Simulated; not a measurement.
A starting guess for LiIn:

```yaml
crystal:
  lattice:
    - [0.00000, 3.39300, 3.39300]
    - [3.39300, 0.00000, 3.39300]
    - [3.39300, 3.39300, 0.00000]
  atoms:
    - { symbol: In, position: [0.50000, 0.50000, 0.50000] }
    - { symbol: In, position: [0.75000, 0.75000, 0.75000] }
    - { symbol: Li, position: [0.00000, 0.00000, 0.00000] }
    - { symbol: Li, position: [0.25000, 0.25000, 0.25000] }
```

Problem. What pressure does r²SCAN in a plane-wave PAW code find here?

Solution. 0.7 GPa.

Problem. Cell and atoms are relaxed under the start's symmetry. What changes?

Solution. The volume grows by 1.7 % and the energy changes by -1 meV/atom; space group Fd-3m. Structure at the end of this first relaxation, on a coarse k-mesh:
```yaml
crystal:
  lattice:
    - [0.00000, 3.41246, 3.41246]
    - [3.41246, 0.00000, 3.41246]
    - [3.41246, 3.41246, 0.00000]
  atoms:
    - { symbol: In, position: [0.50000, 0.50000, 0.50000] }
    - { symbol: In, position: [0.75000, 0.75000, 0.75000] }
    - { symbol: Li, position: [0.00000, 0.00000, 0.00000] }
    - { symbol: Li, position: [0.25000, 0.25000, 0.25000] }
```

The workflow started from an entry of the Crystallography Open Database (COD). Whether it is the stable phase at ambient conditions was not checked. Symmetry was held in the r²SCAN relaxation; whether a distortion lowers the energy is not shown.

Potentials: the later of the program's two PAW sets.
